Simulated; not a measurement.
BaAg2SnSe4:
```cif
data_Ag4Ba2Se8Sn2
_chemical_formula_sum 'Ba2 Ag4 Sn2 Se8'
_space_group_name_H-M_alt 'I222'
_space_group_IT_number 23
_space_group_name_Hall 'I 2 2'
_cell_length_a 7.15234
_cell_length_b 7.70254
_cell_length_c 8.54799
_cell_angle_alpha 90.000
_cell_angle_beta 90.000
_cell_angle_gamma 90.000
loop_
_space_group_symop_operation_xyz
  'x, y, z'
  '-x, -y, z'
  'x, -y, -z'
  '-x, y, -z'
  'x+1/2, y+1/2, z+1/2'
  '-x+1/2, -y+1/2, z+1/2'
  'x+1/2, -y+1/2, -z+1/2'
  '-x+1/2, y+1/2, -z+1/2'
loop_
_atom_site_label
_atom_site_type_symbol
_atom_site_symmetry_multiplicity
_atom_site_Wyckoff_symbol
_atom_site_fract_x
_atom_site_fract_y
_atom_site_fract_z
_atom_site_occupancy
Ba1 Ba 2 a 0.00000 0.00000 0.00000 1
Ag1 Ag 4 j 0.00000 0.50000 0.17796 1
Sn1 Sn 2 c 0.00000 0.00000 0.50000 1
Se1 Se 8 k 0.20676 0.19209 0.32444 1
```
(The calculation used a cell of 8 atoms; values per cell refer to that cell.)

Relaxed with PBE.

Question: Which orbitals make up the states near the band edges in PBE in a plane-wave PAW code?

Answer: Top 1 eV of the valence band: Se 4p 62 %, Ag 4d 24 %, Ag 5s 8 %. Bottom 1 eV of the conduction band: Se 4p 54 %, Sn 5s 25 %, outside the projected shells 9 %. Projections are on Löwdin-orthogonalised atomic valence shells; empty p or d shells of many metals are not among them.

Question: Tabulate the density of states.

Answer: States/eV per cell of 8 atoms, in 0.25 eV bins, energy from the valence-band maximum.

| E (eV) | total | Se 4p | Ag 4d | Sn 5p |
|---|---|---|---|---|
| -7.85 | 1.42 | 0.51 | 0.07 | 0.00 |
| -7.60 | 6.58 | 2.30 | 0.17 | 0.01 |
| -7.35 | 0.00 | 0.00 | 0.00 | 0.00 |
| -7.10 | 0.00 | 0.00 | 0.00 | 0.00 |
| -6.85 | 0.00 | 0.00 | 0.00 | 0.00 |
| -6.60 | 0.00 | 0.00 | 0.00 | 0.00 |
| -6.35 | 0.00 | 0.00 | 0.00 | 0.00 |
| -6.10 | 0.00 | 0.00 | 0.00 | 0.00 |
| -5.85 | 0.00 | 0.00 | 0.00 | 0.00 |
| -5.60 | 0.00 | 0.00 | 0.00 | 0.00 |
| -5.35 | 7.13 | 3.19 | 2.81 | 0.55 |
| -5.10 | 9.32 | 3.75 | 4.45 | 0.37 |
| -4.85 | 9.26 | 3.20 | 4.91 | 0.84 |
| -4.60 | 6.67 | 2.12 | 3.86 | 0.43 |
| -4.35 | 20.92 | 2.91 | 17.00 | 0.26 |
| -4.10 | 16.17 | 3.50 | 11.42 | 0.51 |
| -3.85 | 17.05 | 3.79 | 12.06 | 0.61 |
| -3.60 | 9.28 | 2.20 | 6.04 | 0.49 |
| -3.35 | 8.46 | 3.20 | 4.06 | 0.61 |
| -3.10 | 7.51 | 3.89 | 2.46 | 0.52 |
| -2.85 | 6.64 | 4.17 | 1.57 | 0.24 |
| -2.60 | 8.60 | 5.91 | 1.72 | 0.24 |
| -2.35 | 8.04 | 6.18 | 1.13 | 0.11 |
| -2.10 | 9.01 | 7.31 | 1.10 | 0.06 |
| -1.85 | 10.40 | 8.58 | 1.13 | 0.12 |
| -1.60 | 5.25 | 4.14 | 0.71 | 0.06 |
| -1.35 | 2.04 | 1.28 | 0.45 | 0.03 |
| -1.10 | 3.53 | 2.24 | 0.81 | 0.06 |
| -0.85 | 1.58 | 0.98 | 0.37 | 0.03 |
| -0.60 | 0.69 | 0.42 | 0.16 | 0.02 |
| -0.35 | 0.35 | 0.22 | 0.08 | 0.01 |
| -0.10 | 0.09 | 0.06 | 0.02 | 0.00 |
| 0.15 | 0.00 | 0.00 | 0.00 | 0.00 |
| 0.40 | 0.23 | 0.10 | 0.01 | 0.00 |
| 0.65 | 4.87 | 2.59 | 0.09 | 0.08 |
| 0.90 | 2.90 | 1.60 | 0.05 | 0.06 |
| 1.15 | 0.00 | 0.00 | 0.00 | 0.00 |
| 1.40 | 0.00 | 0.00 | 0.00 | 0.00 |
| 1.65 | 4.79 | 1.14 | 0.17 | 0.45 |
| 1.90 | 3.25 | 0.70 | 0.08 | 0.55 |
| 2.15 | 3.94 | 0.54 | 0.04 | 0.94 |
| 2.40 | 6.04 | 0.84 | 0.06 | 1.55 |
| 2.65 | 5.29 | 0.74 | 0.04 | 1.38 |
| 2.90 | 6.92 | 0.81 | 0.04 | 1.35 |
| 3.15 | 6.38 | 0.70 | 0.04 | 0.97 |
| 3.40 | 6.65 | 0.80 | 0.04 | 1.16 |
| 3.65 | 7.62 | 0.87 | 0.04 | 1.04 |
| 3.90 | 7.24 | 0.80 | 0.03 | 0.96 |
| 4.15 | 7.30 | 0.72 | 0.02 | 0.70 |
| 4.40 | 9.83 | 0.85 | 0.03 | 0.88 |
| 4.65 | 5.40 | 0.45 | 0.01 | 0.39 |
| 4.90 | 5.65 | 0.51 | 0.02 | 0.30 |

The workflow started from a Materials Project entry (that database holds measured and hypothetical structures alike); the Crystallography Open Database files this formula in space group No. 23, but the cells were not matched. Its standing as an ambient phase is unchecked. The PBE relaxation kept the symmetry of its start; its stability against distortions is not shown here. The run is not spin-polarised. Spin–orbit coupling is left out wherever it is not named.

Potentials: the later of the program's two PAW sets.
